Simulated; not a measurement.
This input for PaCl₂ in the fluorite structure was spoiled on purpose:

```yaml
crystal:
  lattice:
    - [0.0, 3.197055285, 3.197055285]
    - [3.197055285, 0.0, 3.197055285]
    - [3.197055285, 3.197055285, 0.0]
  atoms:
    - { symbol: Pa, position: [0.0, 0.0, 0.0], spin: 2.0 }
    - { symbol: Cl, position: [0.25, 0.25, 0.25] }
    - { symbol: Cl, position: [0.75, 0.75, 0.75] }
basis:
  ecutwfc: 420
  ecutrho_ratio: 4
kpoints:
  mp_grid: { grid: [8, 8, 8] }
hamiltonian:
  xc: lda
scf:
  occupations: { method: gaussian, width: 0.05 }
  conv_thr: 400
  max_iter: 80
output:
  forces: true
  stress: true
magnetization:
  spin_polarized: true
```

Launched as:
```sh
dft run input.yaml --threads 4 --pin off --max-ram 4096MiB --backend cpu --events-out ev --progress --plain --runs-dir out
```

**Question.** What is wrong with it?

**Answer.** A keyword of another program. Against the sound input: scf.conv_thr: 400 (the cap on iterations is only a precaution).

What the program printed:

```
Error: YAML parse error: error: line 19 column 3: unknown field `conv_thr`, expected one of max_iter, algorithm, n_extra_bands, self_checks, convergence, lower_state_search, omitted_lower_state_checks, lower_solution_reach, mixing, occupations, eigensolver, initial_density, exx
  --> <input>:19:3
   |
```

The input was refused before any iteration. It ran for 0.04 s on 4 threads of Arm Neoverse N1, on a shared host, peak memory 0.023 GiB. The run before the change (LDA, 420 eV, 8×8×8 mesh) gave:

| run | P (GPa) | gap on the mesh (eV) | cell moment (μB) | largest force component (eV/Å) |
| --- | --- | --- | --- | --- |
| sound | 0.0 | metal | 0.44 | 0.000 |

The two runs also differ in their start: the sound one had the moments 0.36, 0.00, 0.00 μB typed, and went on from the state of an earlier run.

The start was a prototype's sites filled with these elements, not a measured cell.

Of that run: Semilocal functionals without a Hubbard U often give a metal, as here, for f-electron compounds that are insulators. The run wasn't fully tested for a lower electronic state. No antiparallel order was tried.
